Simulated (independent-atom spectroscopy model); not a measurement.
# X-ray reflectivity of CuO / Cr / MgO

Model calculation of the specular X-ray reflectivity by Parratt recursion with Névot-Croce roughness and Henke factors; no beam divergence or background; θ is the grazing angle of incidence, not 2θ. Photon energy 10000 eV; layers from the top.

```csv
layer,density (g/cm³),thickness (nm),roughness of its top (nm)
CuO,6.05,47.8,0.33
Cr,6.86,48.9,0.44
MgO,3.58,substrate,0.63
```

(θ (°), log₁₀ R): (0.060, -0.02), (0.070, -0.02), (0.080, -0.02), (0.090, -0.03), (0.100, -0.03), (0.110, -0.04), (0.120, -0.04), (0.130, -0.04), (0.140, -0.05), (0.150, -0.05), (0.160, -0.06), (0.170, -0.06), (0.180, -0.07), (0.190, -0.08), (0.200, -0.09), (0.210, -0.10), (0.220, -0.11), (0.230, -0.12), (0.240, -0.15), (0.250, -0.18), (0.260, -0.23), (0.270, -0.33), (0.280, -0.48), (0.290, -0.66), (0.300, -0.82), (0.310, -0.85), (0.320, -1.05), (0.330, -1.17), (0.340, -1.23), (0.350, -1.19), (0.360, -1.39), (0.370, -1.45), (0.380, -1.63), (0.390, -1.54), (0.400, -1.52), (0.410, -1.73), (0.420, -1.72), (0.430, -1.91), (0.440, -1.96), (0.450, -1.77)

The reflectivity stays below one half from 0.27° on. Away from its ends the grid shows 3 minima deeper than 0.02 in log₁₀ R, and log₁₀ R is -1.8 at 0.45°. Above the critical angle this step would barely resolve the fastest fringes.
